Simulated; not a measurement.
CeO2:
```cif
data_Ce4O8
_chemical_formula_sum 'Ce4 O8'
_space_group_name_H-M_alt 'Fm-3m'
_space_group_IT_number 225
_space_group_name_Hall '-F 4 2 3'
_cell_length_a 5.46416
_cell_length_b 5.46416
_cell_length_c 5.46416
_cell_angle_alpha 90.000
_cell_angle_beta 90.000
_cell_angle_gamma 90.000
loop_
_atom_site_label
_atom_site_type_symbol
_atom_site_symmetry_multiplicity
_atom_site_Wyckoff_symbol
_atom_site_fract_x
_atom_site_fract_y
_atom_site_fract_z
_atom_site_occupancy
Ce1 Ce 4 a 0.00000 0.00000 0.00000 1
O1 O 8 c 0.25000 0.25000 0.25000 1
```
(The calculation used a cell of 3 atoms; values per cell refer to that cell.)

Relaxed with PBE.

Question: Tabulate the valence pseudo-density (with augmentation charge) and the electron localisation function along the shortest Ce–O contact (2.37 Å), DFT-PBE with PAW potentials.

Answer: 

```
distance from Ce (Å)  density (e/Å³)   ELF
--------------------  --------------  ----
0.24                           -2.00  0.11
0.35                            0.42  0.46
0.47                            2.01  0.75
0.59                            2.51  0.86
0.71                            2.22  0.88
0.83                            1.63  0.85
0.95                            1.08  0.73
1.06                            0.71  0.48
1.18                            0.52  0.27
1.30                            0.46  0.23
1.42                            0.54  0.37
1.54                            0.76  0.62
1.66                            1.21  0.79
1.77                            2.05  0.82
1.89                            3.43  0.79
2.01                            5.09  0.69
2.13                            6.53  0.51
```

The density is the valence pseudo-density with augmentation charge, so density and ELF within about 1 Å of a nucleus are not all-electron values. The negative density close to Ce is an artefact of the pseudo-density: a real electron density is never negative.

The PBE relaxation kept the symmetry of its start; phonons on a q-mesh show no instability. The workflow began spin-polarised and lost its moments. The 4f shell is in the valence. No Hubbard U is applied. Scalar-relativistic: spin–orbit coupling is off unless named, which matters more the heavier the elements.

Potentials: the later of the program's two PAW sets.
